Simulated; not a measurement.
**Is this RbNaSb5 stable against decomposition?**

These are results of DFT PBE, scalar-relativistic, plane waves, PAW, not measurements. All cells share a 420 eV cutoff and Γ-centred k meshes spaced at most about 0.3 Å⁻¹ (about 0.25 or finer for metals, 2π included). No spin polarisation.

Energies over the elements count from the elements' standard structures at the same level, with no fitted energy shifts.

These are static total energies at zero pressure. Spin–orbit coupling, which can matter for Sb, is left out.

The competitors are the elements and 7 reference phases of this chemical system (from databases or known types: Na3Sb, NaSb, Rb3Na, Rb3Sb, Rb5Sb4, RbSb, RbSb2), relaxed at the same level; other known phases may be missing.

The candidate was reached from: TiGa5Co type (P4/mmm).

```
Rb Na Sb
1.0
     4.60035    0.00000    0.00000
     0.00000    4.60035    0.00000
     0.00000    0.00000   11.00166
Rb Na Sb
1 1 5
Cartesian
  0.0000 0.0000 5.5008
  0.0000 0.0000 0.0000
  0.0000 2.3002 2.4124
  0.0000 2.3002 8.5893
  2.3002 0.0000 2.4124
  2.3002 0.0000 8.5893
  2.3002 2.3002 0.0000
```

The lowest competing mixture at this composition:

| phase | space group | source | share of atoms | ΔE_f (eV/atom) |
| --- | --- | --- | --- | --- |
| Sb | - | element | 0.2857 | -0.0015 |
| NaSb | P2_1/c (No. 14) | COD | 0.2857 | -0.337 |
| RbSb2 | C2/m (No. 12) | Materials Project | 0.4286 | -0.308 |

The lowest database cell of Sb (-0.0015) lies slightly below the reference, hence the non-zero entry.

Question: What are the hull's energy here, the candidate's formation energy and its margin?

Answer: The hull lies at -0.229 eV/atom, the weighted sum of the last column. The candidate has -0.097 eV/atom, which is 132 meV/atom above it (131 meV/atom from unrounded values). The candidate matches no cell in the subsets of the Crystallography Open Database and the Materials Project at hand. It is metastable at best. Whether it is a true minimum wasn't tested by phonons.
